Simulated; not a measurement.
MoP$_{2}$ in space group Cmc2_1 (No. 36; Mo on 4a, P on 4a, P on 4a), PBEsol (plane waves, PAW), all energies at zero smearing, with the estimated change up to a 700 eV cutoff added, with one set of potentials and settings (totals compare only within such a set). Cell of 6 atoms (2 Mo, 4 P): -12758.965 eV.

```
element             reference phase  E (eV/atom)
-------  --------------------------  -----------
Mo       Im-3m, 1 atoms in the cell   -4897.5018
P         Cmce, 4 atoms in the cell    -740.0363
```

Formation energy per atom, worked out: (-12758.965 − 2×(-4897.5018) − 4×(-740.0363))/6 = -0.636 eV/atom (-61 kJ per mol of atoms), at 0 K, without zero-point energy or fitted corrections.

The workflow started from a Materials Project entry (that database holds measured and hypothetical structures alike); the Crystallography Open Database copy checked does not list it. Its standing as an ambient phase is unchecked. The cell was relaxed with PBEsol under the symmetry of its start; of distortions, only those at the zone centre were tested. No spin polarisation was allowed. The references are the lowest solids computed at this level, not always the standard phases.

Potentials: the earlier of the program's two PAW sets. The files were generated under PBE; for other functionals the program regenerates the frozen cores, and for LDA and PBEsol the local potential too.
